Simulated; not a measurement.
NbC (rock salt)

```
NbC
1.0
    0.00000     4.48187     4.48187
    2.24093     0.00000     2.24093
    2.24093     2.24093     0.00000
C Nb
2 2
Cartesian
  0.00000   0.00000   0.00000
  2.24093   4.48187   2.24093
  2.24093   2.24093   2.24093
  2.24093   4.48187   4.48187
```

A phonon eigenvector at L = (0.5, 0.0, 0.0) is frozen into this cell: atom i moves by Q times the vector below, so Q is the largest atomic displacement, in Å. The cell is held. (q is in reciprocal vectors of the primitive cell; the cell shown is doubled to hold the pattern.)

```
atom       x       y       z
----  ------  ------  ------
Nb3    0.577  -0.577  -0.577
Nb4   -0.577   0.577   0.577
```

Atoms not listed stay in place.

Calculation: r2SCAN (plane waves to 500 eV, PAW, scalar-relativistic). k mesh 9×18×18 (Γ-centred), Fermi-Dirac smearing 0.05 eV. E stands for the smeared free energy. With partly filled bands, energies and forces of such displacements shift with the k mesh and the smearing. NbC is run without spin polarisation. NbC was relaxed with its symmetry unable to fall. The zero of ΔE is the undisplaced structure.

The scan covers Q from -0.280 to 0.280 Å in 13 points.

**Question.** Which space group does the distorted structure have?

**Answer.** R-3m (No. 166), lowered from Fm-3m.

**Question.** What is the energy change at Q = 0.280 Å?

**Answer.** 2020 meV/cell.

(A displaced cell: forces are minus the slopes of the energy, force constants its curvatures, and phonons follow from these.)
